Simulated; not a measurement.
SnO2 (rutile, P4_2/mnm) under volume change, DFT-HSE06 with PAW potentials, shape and atoms relaxed at each volume.

```csv
V (Å³/atom),E − E(relaxed) (meV/atom),P (GPa),gap on the k-mesh (eV)
10.935,75.9,24.67,4.10
11.296,31.6,14.96,3.67
11.656,7.4,6.81,3.28
12.016,0.0,0.01,2.93
12.377,6.5,-5.63,2.61
12.737,24.5,-10.20,2.33
13.098,51.7,-13.82,2.09
```

Question: What does a third-order Birch–Murnaghan fit give for V₀, B₀ and B′?

Answer: V₀ = 12.02 Å³/atom, B₀ = 203 GPa, B′ = 5.3.

Question: How does the gap respond to pressure near equilibrium?

Answer: dE_g/d ln V ≈ -11.1 eV, so dE_g/dP = −(dE_g/d ln V)/B₀ ≈ 54 meV/GPa (for the gap sampled on this mesh).

The cell was relaxed with HSE06 under the symmetry of its start. Scalar-relativistic: spin–orbit coupling is off unless named, which matters more the heavier the elements.

Potentials: the later of the program's two PAW sets.
